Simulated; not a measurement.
InGaN$_{2}$ in space group P3m1 (No. 156; In on 1a, Ga on 1c, N on 1c, N on 1a) under volume change, plane-wave PAW r²SCAN, shape and atoms relaxed at each volume.

```csv
V (Å³/atom),E − E(relaxed) (meV/atom),P (GPa),gap on the k-mesh (eV)
12.239,64.2,18.49,0.99
12.642,27.0,11.31,0.88
13.046,6.4,5.20,0.78
13.449,0.0,0.00,0.67
13.853,5.7,-4.42,0.56
14.256,21.7,-8.18,0.45
14.660,46.5,-11.37,0.34
```

### Question
What does a third-order Birch–Murnaghan fit give for V₀, B₀ and B′?

### Answer
V₀ = 13.45 Å³/atom, B₀ = 159 GPa, B′ = 4.4.

### Question
How does the gap respond to pressure near equilibrium?

### Answer
dE_g/d ln V ≈ -3.6 eV, so dE_g/dP = −(dE_g/d ln V)/B₀ ≈ 23 meV/GPa (for the gap sampled on this mesh).

The workflow started from a Materials Project entry (that database holds measured and hypothetical structures alike); the Crystallography Open Database copy checked does not list it. Whether it is the stable phase at ambient conditions was not checked. The cell was relaxed with r²SCAN under the symmetry of its start; of distortions, only those at the zone centre were tested. Spin–orbit coupling is left out wherever it is not named.

Potentials: the later of the program's two PAW sets.
